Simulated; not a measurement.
MgO (rock salt, Fm-3m), DFT-PBEsol with PAW potentials. The conduction-band minimum lies at Γ, with 1 equivalent valley. Second derivatives d²E/dk² of the lowest band at one valley (eV·Å²), along Cartesian directions:

```json
[
 {"direction": "[100]", "d²E/dk²": "22.34"},
 {"direction": "[010]", "d²E/dk²": "22.34"},
 {"direction": "[001]", "d²E/dk²": "22.34"},
 {"direction": "[110]", "d²E/dk²": "22.34"},
 {"direction": "[101]", "d²E/dk²": "22.34"},
 {"direction": "[011]", "d²E/dk²": "22.34"}
]
```

**Question.** Find the principal effective masses, the density-of-states mass and the conductivity mass.

**Answer.** Off-diagonal terms follow from H_xy = H[110] − (H_xx + H_yy)/2, and m*/mₑ = 7.620 eV·Å² over each eigenvalue: 0.34, 0.34, 0.34. One valley's DOS mass (m₁m₂m₃)^(1/3) = 0.34, conductivity mass 3/(Σ 1/mᵢ) = 0.34 mₑ.

**Question.** What effective density of states Nc follows at 300 K for parabolic valleys?

**Answer.** Nc = 2.509e19 × 1 × (0.34)^(3/2) ≈ 5.0e18 cm⁻³.

**Question.** With the computed static dielectric constant 10.4 (mean of the diagonal), estimate a hydrogenic donor's binding energy and radius.

**Answer.** E = 13.606 eV × 0.34/10.4² ≈ 43 meV; a = 0.529 Å × ε/m* ≈ 16 Å. Semilocal masses tend to be too small where the gap is.

**Question.** With ε∞ = 3.24 and ω_LO = 692 cm⁻¹, what Fröhlich coupling constant follows?

**Answer.** α = (1/ε∞ − 1/ε0) √(m* × 13.606 eV/ħω_LO) = 1.6.

The PBEsol relaxation kept the symmetry of its start; phonons on a q-mesh show no instability. The volume moved by -16 % from the start of the relaxation.

Potentials: the earlier of the program's two PAW sets. The files were generated under PBE; for other functionals the program regenerates the frozen cores, and for LDA and PBEsol the local potential too.
